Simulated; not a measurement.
Computed with an electronic-structure code (plane waves, PAW, 600 eV cutoff): r²SCAN, scalar-relativistic, no spin polarisation, 6×6×6 k-mesh, Gaussian smearing of 0.05 eV; PAW files: the program's generated set soft_2.

The calculation on XF2, where X is one element, gave:

```json
{
 "Space group": "Fm-3m (No. 225)",
 "Conventional cell": "a = 6.391 Å, b = 6.391 Å, c = 6.391 Å, α = 90.00°, β = 90.00°, γ = 90.00°",
 "Volume": "21.75 Å³/atom",
 "Band gap": "6.61 eV",
 "Smallest direct gap": "6.78 eV",
 "Bader charges": "X 1.75; F -0.88 e",
 "Formation energy from the elements (0 K, uncorrected)": "-4.07 eV/atom",
 "Bulk modulus (Birch–Murnaghan)": "55 GPa",
 "Pressure derivative B0′": "4.7",
 "Shear modulus (Hill)": "22 GPa",
 "Young's modulus": "59 GPa",
 "Poisson's ratio": "0.32",
 "Elastically stable": "yes"
}
```

Sites: X on 4a, F on 8c.

**Question.** Which element is X?
A. Ac
B. Ra
C. Fr
D. Th

**Answer.** B. X is Ra, so the compound is RaF2.

The start was a prototype's sites filled with these elements; the Crystallography Open Database holds the compound in this structure.

Kohn–Sham gaps of semilocal functionals lie under measured ones, often by a third or more. No spin–orbit coupling, a notable omission for heavy elements.

Wall time of the runs with 3 atoms in the input, where recorded: r2SCAN single point (6 runs), 1.7 to 8.2 s each; r2SCAN elastic-constant run, 25 s. They ran on 4 threads of Intel Xeon Platinum 8375C (Ice Lake). The times give a sense of scale, and aren't a controlled comparison. The hosts were shared with other jobs. The program was a development build.
